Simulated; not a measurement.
SnSeS:
```cif
data_SSeSn
_chemical_formula_sum 'Sn1 Se1 S1'
_space_group_name_H-M_alt 'P 1'
_space_group_IT_number 1
_cell_length_a 3.71600
_cell_length_b 3.71600
_cell_length_c 5.79767
_cell_angle_alpha 90.000
_cell_angle_beta 90.000
_cell_angle_gamma 120.000
loop_
_space_group_symop_operation_xyz
  'x, y, z'
loop_
_atom_site_label
_atom_site_type_symbol
_atom_site_fract_x
_atom_site_fract_y
_atom_site_fract_z
_atom_site_occupancy
Sn1 Sn 0.33333 0.66667 0.00800 1
Se1 Se 0.00000 0.00000 0.73349 1
S1 S 0.66667 0.33333 0.25851 1
```

Relaxed with LDA.

Question: Decompose the optical modes at the zone centre into irreducible representations, and say which are infrared and Raman allowed.

Answer: Point group 3m: Γ_opt = 2A1 + 2E. Infrared: A1, E. Raman: A1, E.

Question: Assign frequencies (DFPT, LDA (plane waves, PAW); without the LO–TO term).

Answer: E 146, E 193, A1 220, A1 308 cm⁻¹.

Space group P3m1. The first step of the workflow began from a Materials Project structure, measured or hypothetical; the Crystallography Open Database copy checked does not list it. With Se and S taken as one species the cell has the higher symmetry P-3m1, so it may be an ordered model of a mixed-site phase. Whether it is the stable phase at ambient conditions was not checked. The LDA relaxation kept the symmetry of its start; its stability against distortions is not shown here. A crystal of weakly bound layers computed without a dispersion correction: the cell and the soft elastic constants depend strongly on that. Scalar-relativistic: spin–orbit coupling is off unless named, which matters more the heavier the elements.

Potentials: the later of the program's two PAW sets.
